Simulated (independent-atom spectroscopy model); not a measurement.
Model calculation of the refractive index n = 1 − δ + i β from Henke atomic scattering factors, independent atoms; the tables cover 30 eV to 30 keV.

The intended calculation: Y₄Co₁₆B₃C, density 7.567 g/cm³, photon energy 9251.7 eV.

Task: The run returned δ = 1.631e-06 and β = 1.436e-07. What was wrong with the input?

Result: The density was typed ten times too small, and δ and β scale with it. The sound input gives δ = 1.631e-05 and β = 1.436e-06. The typed input was:

```yaml
formula: Y4Co16B3C
density: 0.7567   # g/cm3
photon_energy: 9251.7   # eV
```
